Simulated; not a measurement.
Crystals of one structure type (zinc blende), relaxed and computed with PBE (plane waves, PAW).

```csv
crystal,a (Å),gap (eV),ΔH_f (eV/atom),B₀ by P(V) fit (GPa)
BAs,4.809,1.20,-0.03,131
AlAs,5.728,1.50,-0.49,67.1
GaAs,5.745,0.16,-0.35,60.2
InAs,6.187,none,-0.24,48.4
```

All cells were relaxed under the symmetry of their starts (and spin orders); stability against distortions was not tested throughout. Scalar-relativistic: spin–orbit coupling is off unless named, which matters more the heavier the elements.

Potentials: the earlier of the program's two PAW sets.

Formation energies count from the lowest solids of the elements computed at the same level, not from gases.
